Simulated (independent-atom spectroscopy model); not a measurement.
Ion backscattering of YbAlRh

Material: YbAlRh, density 9.138 g/cm³ (from a cell in the Crystallography Open Database). Calculated for a thin film: kinematic factor at the mean atomic weight, Rutherford cross section in the laboratory frame with L'Ecuyer screening, area = atoms × cross section. Energy loss, isotope splitting and nuclear resonances are left out, resolution is ideal, and atoms about as light as the ion give no peak.

Conditions: 1.5 MeV ⁴He ions, scattering angle 160°.

| energy (keV) | assignment | relative intensity | kinematic factor | cross section (b/sr) |
| --- | --- | --- | --- | --- |
| 840 | Al | 3.4 | 0.5600 | 0.396 |
| 1290 | Rh | 41.6 | 0.8599 | 4.89 |
| 1371 | Yb | 100.0 | 0.9142 | 11.8 |
